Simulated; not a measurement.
# AcTl₃ in the AuCu3-type structure

Level of theory: DFT, r²SCAN, scalar-relativistic, no spin polarisation; plane waves to 600 eV with PAW datasets, 8×8×8 k-mesh, Gaussian smearing of 0.05 eV; PAW files: the program's generated set soft_2.

```xyz
4
Lattice="4.9851 0.0000 0.0000 0.0000 4.9851 0.0000 0.0000 0.0000 4.9851" Properties=species:S:1:pos:R:3 pbc="T T T"
Ac    0.0000    0.0000    0.0000
Tl    0.0000    2.4925    2.4925
Tl    2.4925    2.4925    0.0000
Tl    2.4925    0.0000    2.4925
```

The start was a prototype's sites filled with these elements, not a measured cell.

The cell above was scaled in volume, its shape and atoms being fixed by the lattice's symmetry. Energies are counted from the cell above.

| V (Å³/atom) | ΔE (meV/atom) | P (GPa) |
| --- | --- | --- |
| 29.73 | 7.6 | 2.0 |
| 30.35 | 1.8 | 1.0 |
| 30.97 | 0.0 | 0.0 |
| 31.59 | 1.7 | -0.8 |
| 32.21 | 6.5 | -1.6 |
| 33.14 | 18.7 | -2.6 |

**Question.** What do the points give for the equilibrium volume, the bulk modulus and its pressure derivative (third-order Birch–Murnaghan)?

**Answer.** V0 = 30.97 Å³/atom, B0 = 45 GPa, B0′ = 5.1.

B0·V0 = 45.2 GPa × 30.97 Å³ = 8.73 eV/atom sets the scale: near the minimum ΔE ≈ ½ B0 V0 x², with x = V/V0 − 1, and a pressure of 0.5 GPa squeezes the volume by about 1 %. At the ends of the curve: x = −4.0 % predicts 7.0 meV/atom and the run gives 7.6; x = +7.0 % predicts 21.4 meV/atom and the run gives 18.7. Compression costs more and expansion less than the parabola says, since the crystal stiffens as it shrinks; B0′ measures that.

Spin–orbit coupling, which matters for such heavy elements, is left out. The run is a metal.

Timing: 6 of the runs behind this (r2SCAN single point; inputs of 4 atoms) took 5.1 to 17 s of wall time each (median 6.3 s), on 4 threads (processor not recorded). The program was a development build.
